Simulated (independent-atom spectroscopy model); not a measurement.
**X-ray reflectivity of NiO / SrTiO₃**

Calculated: specular X-ray reflectivity by Parratt recursion with Névot-Croce roughness and Henke factors; no beam divergence or background; θ is the grazing angle of incidence, not 2θ. Photon energy 10000 eV; layers from the top.

```tsv
layer	density (g/cm³)	thickness (nm)	roughness of its top (nm)
NiO	5.91	5.02	0.41
SrTiO₃	5.12	substrate	0.64
```

```tsv
θ (°)	log₁₀ R
0.1	-0.03
0.15	-0.05
0.2	-0.07
0.25	-0.21
0.3	-0.89
0.35	-1.22
0.4	-1.50
0.45	-1.75
0.5	-1.99
0.55	-2.24
0.6	-2.48
0.65	-2.72
0.7	-2.94
0.75	-3.12
0.8	-3.26
0.85	-3.36
0.9	-3.44
0.95	-3.50
1	-3.57
1.05	-3.65
1.1	-3.75
1.15	-3.86
1.2	-3.98
1.25	-4.11
1.3	-4.25
1.35	-4.38
1.4	-4.50
1.45	-4.61
1.5	-4.70
1.55	-4.77
1.6	-4.84
1.65	-4.90
1.7	-4.97
1.75	-5.05
1.8	-5.13
1.85	-5.23
1.9	-5.33
1.95	-5.43
2	-5.54
2.05	-5.64
2.1	-5.74
2.15	-5.83
2.2	-5.92
2.25	-6.00
2.3	-6.08
2.35	-6.17
2.4	-6.25
2.45	-6.34
2.5	-6.43
2.55	-6.52
2.6	-6.62
2.65	-6.71
2.7	-6.81
2.75	-6.91
2.8	-7.01
2.85	-7.10
2.9	-7.20
2.95	-7.29
3	-7.39
3.05	-7.48
```

The reflectivity stays below one half from 0.3° on. Away from its ends the grid shows no minima deeper than 0.02 in log₁₀ R, and log₁₀ R is -7.5 at 3.05°.
